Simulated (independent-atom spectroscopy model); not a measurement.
Electron backscattering and penetration of BaTlVO₄

Material: BaTlVO₄, density 5.914 g/cm³ (from a DFT-relaxed cell). Monte Carlo simulation with 6000 electron tracks, free-atom Dirac elastic cross sections and the Joy-Luo stopping power; no straggling, secondaries or channelling.

Beam tilt 0° from the normal.

```
beam (keV)  backscatter coefficient  mean exit energy / beam energy  depth holding 99 % of tracks (nm)  median deposition depth (nm)  radius holding 90 % of exits (nm)
         3                     0.34                            0.71                                 95                            28                                 44
        10                     0.37                            0.73                                540                           170                                280
        50                     0.42                            0.75                               7200                          2100                               3800
```

Run: 2.2 s of CPU time on 1 thread of Intel(R) Xeon(R) Processor @ 2.60GHz (shared host), peak memory 0.87 GiB.
